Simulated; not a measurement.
Li₂O (anti-fluorite, Fm-3m), the unnamed program at the PBE level (PAW): ε∞ = 2.92, cell volume 24.74 Å³. Infrared-active transverse modes:

| ω_TO (cm⁻¹) | oscillator strength S_xx (e²/amu) |
|---|---|
| 422.4 | 0.4410 |

Task: Compute the static dielectric constant.

Result: Each mode adds (4.921e7/V) S/ω²: 4.92. So ε0 = 7.83.

Task: What LO frequency does the Lyddane–Sachs–Teller relation give?

Result: ω_LO = ω_TO √(ε0/ε∞) = 692 cm⁻¹.

Symmetry was held in the PBE relaxation; phonons on a q-mesh show no instability. The volume moved by -18 % from the start of the relaxation. The volume fell by over 15 % from the filed cell, which may lack light atoms or belong to other conditions.

Potentials: the later of the program's two PAW sets.
